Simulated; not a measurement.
Consider the following.

ScPtN$_{2}$:
```xyz
4
Lattice="1.5952 0.9210 5.9863 -1.5952 0.9210 5.9863 0.0000 -1.8419 5.9863" Properties=species:S:1:pos:R:3 pbc="T T T"
Sc     0.0000     0.0000     8.9795
Pt     0.0000     0.0000     0.0000
N      0.0000     0.0000    16.0870
N      0.0000     0.0000     1.8720
```

This is the PBEsol-relaxed structure.

All from PBEsol (plane waves, PAW), unless another level is named. Estimate the electronic character.

metallic (no gap).

What about the formation energy from the elements (no fitted shifts)?

-0.29 eV/atom.

Give the density of states at the Fermi level.

1.1 states/eV per atom (mean over ±0.08 eV).

Space group R-3m. The start of the workflow was typed in or built on a structure type; neither database checked (COD, Materials Project) lists it. Its standing as an ambient phase is unchecked. The PBEsol relaxation kept the symmetry of its start; whether a distortion lowers the energy is not shown. The run is not spin-polarised. With an odd number of electrons in the cell and no spin polarisation, the count alone makes it a metal. The references are the lowest solids computed at this level, not always the standard phases (solids in place of the gases). Spin–orbit coupling is left out wherever it is not named.

Potentials: the earlier of the program's two PAW sets. The files were generated under PBE; for other functionals the program regenerates the frozen cores, and for LDA and PBEsol the local potential too.
